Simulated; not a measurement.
ZnSnO$_{3}$:
Space group R3c, hexagonal axes (No. 161); a = b = 5.2781 Å, c = 14.0110 Å, α = β = 90.00°, γ = 120.00°

```tsv
atom	site	symmetry	x	y	z
Zn	6a	3.	0.0000	0.0000	0.2050
Sn	6a	3.	0.0000	0.0000	0.4874
O	18b	1	0.0261	0.3685	0.2524
```
(The calculation used a cell of 10 atoms; values per cell refer to that cell.)

Relaxed at zero pressure with plane-wave PAW PBEsol.

The volume is raised by 3 % and shape and atoms relax at that volume. What pressure results, and how do the axes share the change?

-5.0 GPa; a 0.8 %, b 0.8 %, c 1.3 %; the energy rises by 5 meV/atom.

The gap sampled on the k-mesh is 1.25 eV before. And after?

1.06 eV.

Give the new structure.


Space group R3c, hexagonal axes (No. 161); a = b = 5.321 Å, c = 14.198 Å, α = β = 90.00°, γ = 120.00°

```json
[
 {"atom": "Zn", "site": "6a", "symmetry": "3.", "x": "0.0000", "y": "0.0000", "z": "0.2056"},
 {"atom": "Sn", "site": "6a", "symmetry": "3.", "x": "0.0000", "y": "0.0000", "z": "0.4880"},
 {"atom": "O", "site": "18b", "symmetry": "1", "x": "0.0250", "y": "0.3686", "z": "0.2520"}
]
```

The phase is kept; no other phase was compared at this pressure.

The PBEsol relaxation kept the symmetry of its start. Scalar-relativistic: spin–orbit coupling is off unless named, which matters more the heavier the elements.

Potentials: the later of the program's two PAW sets.
